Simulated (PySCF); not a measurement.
## What different calculations give for CH3ClF2Si (SMILES C[Si](F)(F)Cl)

**Molecular properties.** Dipole moment: 2.32 D (PBE/def2-TZVP, PySCF) [1]. Dipole moment: 2.42 D (PBE0/def2-TZVP, PySCF) [1]. Highest occupied level: -8.23 eV (PBE/def2-TZVP, PySCF) [1]. Highest occupied level: -9.68 eV (PBE0/def2-TZVP, PySCF) [1]. Mean static polarisability: 46.8 bohr³ (PBE/def2-TZVP, PySCF) [1]. Mean static polarisability: 44.9 bohr³ (PBE0/def2-TZVP, PySCF) [1]. Orbital gap: 8.07 eV (PBE/def2-TZVP, PySCF) [1]. Orbital gap: 10.44 eV (PBE0/def2-TZVP, PySCF) [1].

[1] gas phase, geometry PBE0-D3(BJ)/def2-SVP.

Levels differ between rows, so values are not all on one footing.
